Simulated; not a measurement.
Data:

BaTiO₃:
```xyz
5
Lattice="0.0000 2.8291 -2.8395 0.0000 2.8291 2.8395 3.9498 0.0000 0.0000" Properties=species:S:1:pos:R:3 pbc="T T T"
Ba     0.0000     2.8291    -2.8181
Ti     1.9749     2.8291     0.0939
O      1.9749     4.2183     1.3392
O      1.9749     1.4398     1.3392
O      0.0000     2.8291    -0.0684
```

This is the PBEsol-relaxed structure. x, y and z are the axes in which the lattice vectors are written.

Question: All from DFT-PBEsol with PAW potentials, unless another level is named. Give the electronic dielectric constant ε∞ (DFPT).

Answer: 6.35 (xx), 6.10 (yy), 5.71 (zz).

Question: And the Born charges (a third of the trace)?

Answer: Ba +2.80, Ti +6.37, O -3.19 to -2.99 e.

Question: Next, the largest static χ(2) component?

Answer: 46 pm/V.

Space group Amm2. This is a known low-temperature phase of the composition, computed here at zero pressure and temperature. The PBEsol relaxation kept the symmetry of its start; its stability against distortions is not shown here. No spin polarisation was allowed. Spin–orbit coupling is left out wherever it is not named.

Potentials: the earlier of the program's two PAW sets. The files were generated under PBE; for other functionals the program regenerates the frozen cores, and for LDA and PBEsol the local potential too.
